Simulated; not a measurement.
The relaxed structure here is a generated cell of Ti: the first start was made by placing the elements on the sites of a structure type, and the end was not matched to a known phase here, so it may be hypothetical. Known forms of Ti include space group No. 194.

One stationary structure of Ti. Space group P4₃2₁2 (No. 96). Calculation: r2SCAN (plane waves to 500 eV, PAW, scalar-relativistic).

```cif
data_Ti12
_chemical_formula_sum 'Ti12'
_space_group_name_H-M_alt 'P43212'
_space_group_IT_number 96
_space_group_name_Hall 'P 4nw 2abw'
_cell_length_a 5.12651
_cell_length_b 5.12651
_cell_length_c 8.06814
_cell_angle_alpha 90.000
_cell_angle_beta 90.000
_cell_angle_gamma 90.000
loop_
_atom_site_label
_atom_site_type_symbol
_atom_site_symmetry_multiplicity
_atom_site_Wyckoff_symbol
_atom_site_fract_x
_atom_site_fract_y
_atom_site_fract_z
_atom_site_occupancy
Ti1 Ti 4 a 0.14025 0.14025 0.00000 1
Ti2 Ti 8 b 0.14230 0.24593 0.33995 1
```

* **Volume per atom**: 17.67 Å³
* **Band gap**: zero (metallic)
* **Density of states at the Fermi level**: about 1.4 states/eV/atom (0.05 eV Fermi–Dirac broadening, 8×8×5 k-mesh)
* **Shortest distances**: Ti–Ti 2.69 Å
* **k-mesh**: 8×8×5

Band energies at high-symmetry points (eV from the Fermi level; labels of this space group; no spin-orbit coupling), from −5 eV up to about 0.8 eV:

```json
[
 {"point": "Γ", "energies": "-3.85 -3.85 -2.34 -2.34 -2.17 -1.97 -1.97 -1.94 -1.67 -1.47 -1.42 -1.42 -1.22 -1.18 -1.12 -0.97 -0.97 -0.87 -0.76 -0.41 -0.41 -0.29 0.26 0.27 0.31 0.31 0.57 0.65 0.74 0.80"},
 {"point": "X", "energies": "-4.74 -4.74 -2.99 -2.99 -2.89 -2.89 -2.23 -2.23 -1.92 -1.92 -1.69 -1.69 -1.41 -1.41 -1.04 -1.04 -0.84 -0.84 -0.45 -0.45 -0.42 -0.42 -0.14 -0.14 -0.06 -0.06 0.40 0.40 0.78 0.78 0.83 0.83"},
 {"point": "M", "energies": "-3.56 -3.56 -3.39 -3.39 -2.34 -2.34 -2.30 -2.30 -2.25 -2.25 -2.16 -2.16 -1.34 -1.34 -1.31 -1.31 -1.17 -1.17 -1.02 -1.02 -0.36 -0.36 -0.21 -0.21 -0.07 -0.07 0.02 0.02 0.37 0.37 0.74 0.74"},
 {"point": "Z", "energies": "-2.27 -2.27 -2.12 -2.12 -1.93 -1.93 -1.68 -1.68 -1.61 -1.61 -1.57 -1.57 -1.18 -1.18 -1.09 -1.09 -0.73 -0.73 -0.22 -0.22 -0.11 -0.11 0.22 0.22 0.23 0.23 0.75 0.75"},
 {"point": "R", "energies": "-4.18 -4.18 -4.14 -4.14 -2.43 -2.43 -2.08 -2.08 -1.94 -1.94 -1.67 -1.67 -1.28 -1.28 -1.14 -1.14 -0.85 -0.85 -0.66 -0.66 -0.28 -0.28 -0.11 -0.11 0.16 0.16 0.35 0.35 0.63 0.63"},
 {"point": "A", "energies": "-3.13 -3.13 -3.13 -3.13 -2.91 -2.91 -2.91 -2.91 -2.04 -2.04 -2.04 -2.04 -1.33 -1.33 -1.33 -1.33 -0.99 -0.99 -0.99 -0.99 -0.47 -0.47 -0.47 -0.47 0.07 0.07 0.07 0.07 0.74 0.74 0.74 0.74"}
]
```

The run was done without spin polarisation, so magnetic order was not tested.

The run could not lose the symmetry of its start: the end is stationary, and may be a saddle point rather than a minimum.
